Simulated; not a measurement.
## NaMn, settings compared

The command:

```bash
dft run input.yaml --threads 1 --pin off --max-ram 2560MiB --backend cpu --events-out ev --progress --plain --runs-dir out
```

input.yaml:

```yaml
crystal:
  lattice:
    - [3.989513, 0.0, 0.0]
    - [-1.994757, 3.45502, 0.0]
    - [0.0, 0.0, 5.678098]
  atoms:
    - { symbol: Mn, position: [0.0, 0.0, 0.0] }
    - { symbol: Mn, position: [0.0, 0.0, 0.5] }
    - { symbol: Na, position: [0.33333, 0.66667, 0.25] }
    - { symbol: Na, position: [0.66666, 0.33333, 0.75] }
  symmetry: { tolerance: 0.0003 }
kpoints:
  mp_grid: { grid: [5, 5, 3], shift: [0, 0, 0] }
magnetization:
  spin_polarized: false
scf:
  occupations: { method: fermi_dirac, width: 0.0332 }
hamiltonian:
  pseudopotentials: { kind: paw }
  xc: pbe
basis:
  ecutwfc: 420
output:
  forces: true
  stress: true
  eigenvalues: true
  write_density: true
  write_potential: true
  elf: true
  volumetric_format: npy
```

Origin of the cell: a known structure type with other elements, at an estimated volume, so it need not be a known compound.

Output of this run (shortened):

```
Warning: the atoms were moved onto the symmetric positions of the space group found under crystal.symmetry.tolerance 3.0e-4 (fractional; no operation is sought that the atoms, as they stand i […]
Pseudopotentials: kind: paw
Pseudopotential: Mn, paw, valence charge 15, recommended cutoff 420 eV (normal), Mn.paw
Pseudopotential: Na, paw, valence charge 9, recommended cutoff 420 eV (normal), Na.paw
Functional definition: PBE
  exchange = pbe_x(kappa = kappa, mu = beta*pi^2/3)
  correlation = pbe_c(beta = beta)
Crystal: 4 atoms, lattice volume = 78.266 Å³
Basis set: ecut = 420 eV, 1543 PW (Γ), exchange–correlation on 54×54×80 points (8 copies of the dense FFT grid, shifted against one another)
Bands: 29, of which v1, the nominal top of the filled ones, is band 24 counted from 1 (23 counted from 0)
Symmetry: 24 space group operations
Space group: P63/mmc (ITA 194), of the structure as read, at distance tolerance 1.3e-3 Å
[… 5 lines left out …]
Initial density: superposition of atomic densities (neutral atoms: chi_scale 0, normalization atom), corrected by the library's trained network
Functional: x = pbe(κ = 0.804, μ = 0.219515), c = pbe(β = 0.066725)
SCF iter   1: F=—  HF=-10761.274803 eV  Δρ=8.50e-3  dr2=2.28e-2
SCF iter   2: F=—  HF=-10761.274556 eV  Δρ=5.44e-3  dr2=6.95e-3
SCF iter   3: F=—  HF=-10761.275315 eV  Δρ=6.42e-3  dr2=1.04e-2
SCF iter   4: F=—  HF=-10761.273981 eV  Δρ=6.23e-4  dr2=1.78e-4
SCF iter   5: F=—  HF=-10761.273998 eV  Δρ=1.84e-4  dr2=2.92e-5
SCF iter   6: F=—  HF=-10761.273987 eV  Δρ=6.14e-5  dr2=1.87e-6
SCF iter   7: F=—  HF=-10761.273987 eV  Δρ=3.38e-5  dr2=6.22e-7
SCF iter   8: F=-10761.273987 eV  HF=-10761.273987 eV  Δρ=8.12e-6  dr2=3.19e-8
SCF 1 converged in 8 iterations: F = -10761.273987 eV  dr2 = 3.19e-8
SCF converged after 8 iterations
Free energy (F): -10761.273987 eV
Harris-Foulkes:  -10761.273987 eV  (|F-HF|=2.11e-8)
Internal energy: -10761.198422 eV  (E = F + TS)
E sigma→0 (E₀):  -10761.236204 eV
Entropy (-TS):   -0.075565 eV (-18.891 meV/atom)
Fermi energy:    6.955205 eV
--- Per-component energies (eV) ---
  E_band       = -1048.429839
  E_kinetic    = 853.258085
  E_local      = -7338.019585  (includes V_loc(G=0)·N_el)
  E_nonlocal   = 728.655728
  E_hartree    = 2891.350347
  E_xc         = -299.520110
  E_vxc        = -383.333462  (∫ρ·V_xc dr)
  E_paw        = -3134.279035  (= ΣΔE_a)
  E_vpaw       = -691.685166  (= ΣTr[D̂ρ^β])
  E_aug_tail   = -0.000234  (compensation charges beyond the density's cutoff)
  E_ewald      = -4462.643618
  E_smearing   = -0.075565  (= −TS)
  Σ components = -10761.273987   (vs F -10761.273987, Δ=0.00e0)
--- Forces (eV/Å), atoms counted from 1 ---
  atom   1  Mn    -0.000000    -0.000000     0.000000
  atom   2  Mn    -0.000000    -0.000000     0.000000
  atom   3  Na    -0.000000    -0.000000     0.000000
  atom   4  Na     0.000000     0.000000     0.000000
  max |Σ_I F_I| component: 0.0 eV/Å
--- Stress (GPa, compression-positive) ---
        5.194922      -0.000000       0.000000
       -0.000000       5.194922       0.000000
        0.000000       0.000000      -7.318439
  P = ⅓ Tr σ = 1.0238 GPa (10.238 kbar)
```

The same input was run again with these changes:

1. `kpoints.mp_grid.grid` [5, 5, 3] → [4, 4, 2]
2. `kpoints.mp_grid.grid` [5, 5, 3] → [2, 2, 1]; `hamiltonian.pseudopotentials` { kind: paw } → { kind: nc, accuracy: standard }
3. `scf.n_extra_bands` default → 4
4. `hamiltonian.hubbard` default → { sites: [{ species: Mn, l: d, u_eff: -5.0 }] }; `scf.max_iter` default → 75

```tsv
run	end	SCF iterations	P (GPa)	max force component (eV/Å)	gap on mesh (eV)	moment (μB)	ΔE(σ→0) (meV/atom)
base	converged	8	1.02	0.000	none	–	0
1	converged	9	1.22	0.000	none	–	-28.46
2	converged	11	-23.93	0.000	–	–	–
3	converged	8	1.02	0.000	none	–	0.00
4	converged	15	2.05	0.000	none	–	–
```

Energies are compared only where functional, datasets, charge and starting cell are the same.

Not properties of the system: run 1 (too coarse or loose: `kpoints.mp_grid.grid` = [4, 4, 2]), run 2 (too coarse or loose: `kpoints.mp_grid.grid` = [2, 2, 1]), run 4 (a negative U).

Caveats of the base run: no spin polarisation, so a magnetic state may lie lower; the k mesh is coarse if the cell is a metal.

Run 2: the cutoff lies below the datasets' advice.

Time of the base run: 1.1 s on 1 thread of Intel(R) Xeon(R) 6975P-C (Granite Rapids) (shared host), peak memory 0.37 GiB, from the program's own first density.
